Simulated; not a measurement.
Ga2NiO4:
```xyz
14
Lattice="-2.8910 2.9527 4.1243 2.8910 -2.9527 4.1243 2.8910 2.9527 -4.1243" Properties=species:S:1:pos:R:3 pbc="T T T"
Ga     2.8910     1.4764     3.0313
Ga     0.0000     1.4764     1.0930
Ga     2.8910     0.0000     0.0000
Ga     0.0000     0.0000     4.1243
Ni     1.4455    -1.4764     2.0621
Ni     1.4455     1.4764    -2.0621
O      0.0000     2.9948     2.1682
O      2.8910    -0.0421     1.9561
O      2.8910     2.9106    -1.9561
O      0.0000     0.0421     6.0804
O      4.2507     1.4764    -0.0080
O     -1.3597     1.4764     4.1322
O      1.5313     1.4764    -0.0080
O      1.3597     1.4764     4.1322
```
The run started spin-polarised and ended ferromagnetic.

Relaxed with r²SCAN.

Problem. Give the Löwdin spin moments of the independent atoms, r²SCAN (plane waves, PAW).

Solution. 

| atom | Löwdin moment (μB) |
|---|---|
| Ga1 | 0.01 |
| Ga3 | -0.01 |
| Ni5 | 1.61 |
| O7 | 0.13 |
| O11 | 0.06 |

Space group Imma. The workflow started from a Materials Project entry (that database holds measured and hypothetical structures alike); the Crystallography Open Database copy checked does not list it. With Ga and Ni taken as one species the cell has the higher symmetry Fd-3m, so it may be an ordered model of a mixed-site phase. Its standing as an ambient phase is unchecked. The r²SCAN relaxation kept the symmetry of its start; whether a distortion lowers the energy is not shown. Spin order of the final state: ferromagnetic, chosen from 2 collinear starts compared on coarse meshes (ties went to the first, and starts can fall back to one state), not a proven ground state. Other orbital occupations within this spin state were not tried. No Hubbard U is applied.

Potentials: the later of the program's two PAW sets.
